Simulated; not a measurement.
Task: Name crystals whose computed values (PBEsol in a plane-wave PAW code) fall in these windows: electron conductivity mass (mₑ) 0.65 to 0.94; ε0 68 to 91.

Result: 

```csv
crystal,electron conductivity mass (mₑ),ε0
"SrZrO3, R3c (Sr on 6a, Zr on 6a, O on 18b)",0.80,77.8
```
Others may fit too.

Typed or built starts, not in the databases checked: SrZrO3, R3c (Sr on 6a, Zr on 6a, O on 18b). The cell was relaxed under the symmetry of its start. Rows with no word on spin ran without spin polarisation. Spin–orbit coupling is left out wherever it is not named.

Potentials: the earlier of the program's two PAW sets. The files were generated under PBE; for other functionals the program regenerates the frozen cores, and for LDA and PBEsol the local potential too.
